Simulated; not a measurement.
Input:

MgSe:
```
MgSe
1.0
    4.22189     0.00000     0.00000
   -2.11095     3.65627     0.00000
    0.00000     0.00000     6.81468
Mg Se
2 2
Direct
  0.66667   0.33333   0.49819
  0.33333   0.66667   0.99819
  0.66667   0.33333   0.87681
  0.33333   0.66667   0.37681
```

This is the r²SCAN-relaxed structure.

Q: All from the unnamed program at the r²SCAN level (PAW), unless another level is named. Estimate the Bader charges.

A: Mg +1.65, Se -1.65 e.

Space group P6_3mc (wurtzite). The first step of the workflow began from a Materials Project structure, measured or hypothetical; the Crystallography Open Database copy checked does not list it. COD files the formula under space group No. 225, so this cell is another polymorph or a model. Whether it is the stable phase at ambient conditions was not checked. Symmetry was held in the r²SCAN relaxation; its stability against distortions is not shown here.

Potentials: the later of the program's two PAW sets.
